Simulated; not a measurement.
Question: TaRu (L1₀ or tetragonal B2, P4/mmm) is relaxed with the unnamed program at the r²SCAN level (PAW). What lattice parameters of the conventional cell result?

Answer: a = 3.046 Å, c = 3.391 Å.

The workflow started from an entry of the Crystallography Open Database (COD), which files this formula under 2 space groups. Its standing as an ambient phase is unchecked. The r²SCAN relaxation kept the symmetry of its start; whether a distortion lowers the energy is not shown. The run is not spin-polarised. Axis ratios of metals converge slowly with the k-mesh, so a and c are less sure than the volume. Scalar-relativistic: spin–orbit coupling is off unless named, which matters more the heavier the elements.

Potentials: the later of the program's two PAW sets.
